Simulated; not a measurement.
Ni3O4 in space group Fd-3m (No. 227; Ni on 16d, Ni on 8a, O on 32e) at seven volumes, DFT-r²SCAN with PAW potentials, atoms relaxed at each in a fixed cubic cell. One row is withheld.

```csv
V (Å³/atom),P (GPa)
8.684,24.51
8.970,14.97
9.257,6.88
9.543,0.00
9.829,-5.84
10.115,-10.78
10.402,?
```

**Question.** Fit the shown pressures and predict the withheld one.

**Answer.** Third-order Birch–Murnaghan: P = (3/2)B₀(x^(7/2) − x^(5/2))[1 + (3/4)(B′ − 4)(x − 1)] with x = (V₀/V)^(2/3). Least squares on the six rows gives V₀ = 9.543 Å³/atom, B₀ = 210.8 GPa, B′ = 4.42. At V = 10.402, x = 0.9442 and P = -15.03 GPa. The run itself gave -14.96 GPa.

The start of the workflow was typed in or built on a structure type; neither database checked (COD, Materials Project) lists it. Whether it is the stable phase at ambient conditions was not checked. The r²SCAN relaxation kept the symmetry of its start; its stability against distortions is not shown here. The final state is a compensated ferrimagnet (unequal Ni moments on 16d and 8a point opposite ways, and the net moment of the cell is zero), chosen from 3 collinear starts compared on coarse meshes (ties went to the first, and starts can fall back to one state), not a proven ground state. Other orbital occupations within this spin state were not tried. No Hubbard U is applied.

Potentials: the earlier of the program's two PAW sets. The files were generated under PBE; for other functionals the program regenerates the frozen cores, and for LDA and PBEsol the local potential too.
